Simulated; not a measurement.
A starting guess for MgS:

```yaml
crystal:
  lattice:
    - [0.00000, 2.54196, 2.54196]
    - [2.54196, 0.00000, 2.54196]
    - [2.54196, 2.54196, 0.00000]
  atoms:
    - { symbol: S, position: [0.00000, 0.00000, 0.00000] }
    - { symbol: Mg, position: [0.50000, 0.50000, 0.50000] }
```

**Question.** What pressure does DFT-PBE with PAW potentials find here?

**Answer.** 7.5 GPa.

**Question.** Cell and atoms are relaxed under the start's symmetry. What changes?

**Answer.** The volume grows by 8.9 % and the energy changes by -32 meV/atom; space group Fm-3m. Structure at the end of this first relaxation, on an 8×8×8 k-mesh:
```yaml
crystal:
  lattice:
    - [0.00000, 2.61485, 2.61485]
    - [2.61485, 0.00000, 2.61485]
    - [2.61485, 2.61485, 0.00000]
  atoms:
    - { symbol: S, position: [0.00000, 0.00000, 0.00000] }
    - { symbol: Mg, position: [0.50000, 0.50000, 0.50000] }
```

Symmetry was held in the PBE relaxation.

Potentials: the later of the program's two PAW sets.
